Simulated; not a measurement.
Al3GaN4 in space group P3m1 (No. 156; Pearson symbol hP8) under volume change, DFT-PBEsol with PAW potentials, shape and atoms relaxed at each volume.

```json
[
 {"V (Å³/atom)": "9.730", "E − E(relaxed) (meV/atom)": "62.6", "P (GPa)": "22.52", "gap on the k-mesh (eV)": "3.98"},
 {"V (Å³/atom)": "10.051", "E − E(relaxed) (meV/atom)": "26.4", "P (GPa)": "13.86", "gap on the k-mesh (eV)": "3.74"},
 {"V (Å³/atom)": "10.372", "E − E(relaxed) (meV/atom)": "6.3", "P (GPa)": "6.41", "gap on the k-mesh (eV)": "3.50"},
 {"V (Å³/atom)": "10.692", "E − E(relaxed) (meV/atom)": "0.0", "P (GPa)": "0.00", "gap on the k-mesh (eV)": "3.28"},
 {"V (Å³/atom)": "11.013", "E − E(relaxed) (meV/atom)": "5.7", "P (GPa)": "-5.52", "gap on the k-mesh (eV)": "3.06"},
 {"V (Å³/atom)": "11.334", "E − E(relaxed) (meV/atom)": "21.6", "P (GPa)": "-10.27", "gap on the k-mesh (eV)": "2.86"},
 {"V (Å³/atom)": "11.655", "E − E(relaxed) (meV/atom)": "46.3", "P (GPa)": "-14.35", "gap on the k-mesh (eV)": "2.66"}
]
```

Task: What does a third-order Birch–Murnaghan fit give for V₀, B₀ and B′?

Result: V₀ = 10.69 Å³/atom, B₀ = 198 GPa, B′ = 4.0.

Task: How does the gap respond to pressure near equilibrium?

Result: dE_g/d ln V ≈ -7.3 eV, so dE_g/dP = −(dE_g/d ln V)/B₀ ≈ 37 meV/GPa (for the gap sampled on this mesh).

The start of the workflow was typed in or built on a structure type; neither database checked (COD, Materials Project) lists it. Its standing as an ambient phase is unchecked. The PBEsol relaxation kept the symmetry of its start; whether a distortion lowers the energy is not shown. Spin–orbit coupling is left out wherever it is not named.

Potentials: the earlier of the program's two PAW sets. The files were generated under PBE; for other functionals the program regenerates the frozen cores, and for LDA and PBEsol the local potential too.
